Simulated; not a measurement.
Crystals of one structure type (rock salt), relaxed and computed with an electronic-structure code at the r²SCAN level (PAW).

| crystal | a (Å) | gap (eV) | ΔH_f (eV/atom) | spin order and moments (μB) |
|---|---|---|---|---|
| TiN | 4.232 | none | -1.93 | not spin-polarised |
| VN | 4.102 | none | -1.14 | ferromagnetic; net 0.17 per atom; largest site about 0.4 |
| YN | 4.896 | 0.58 | -1.97 | not spin-polarised |
| YP | 5.683 | none | -1.89 | not spin-polarised |
| LaN | 5.305 | 0.20 | -1.51 | not spin-polarised |
| LuN | 4.737 | 0.20 | -2.07 | not spin-polarised |
| WN | 4.332 | none | 0.31 | not spin-polarised |

Spin orders computed, not proven ground states: VN, rock salt ferromagnetic. Standing as an ambient phase not checked: YP, rock salt; LaN, rock salt; LuN, rock salt; WN, rock salt. Unstable at this level: WN, rock salt. All cells were relaxed under the symmetry of their starts (and spin orders); stability against distortions was not tested throughout. Rows with no word on spin ran without spin polarisation. Scalar-relativistic: spin–orbit coupling is off unless named, which matters more the heavier the elements.

Potentials: the later of the program's two PAW sets.

Formation energies count from the lowest solids of the elements computed at the same level, not from gases.
